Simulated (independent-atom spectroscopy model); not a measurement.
## Electron backscattering and penetration of Li₄SiPt₃

Material: Li₄SiPt₃, density 9.152 g/cm³ (from a DFT-relaxed cell). Monte Carlo simulation with 6000 electron tracks, free-atom Dirac elastic cross sections and the Joy-Luo stopping power; no straggling, secondaries or channelling.

Beam tilt 70° from the normal.

```
beam (keV)  backscatter coefficient  mean exit energy / beam energy  depth holding 99 % of tracks (nm)  median deposition depth (nm)  radius holding 90 % of exits (nm)
         2                     0.61                            0.76                                 35                           6.3                                 20
         3                     0.63                            0.77                                 58                            11                                 36
         5                     0.64                            0.81                                120                            25                                 68
```

Run: 0.20 s of CPU time on 1 thread of Intel(R) Xeon(R) Processor @ 2.60GHz (shared host), peak memory 0.87 GiB.
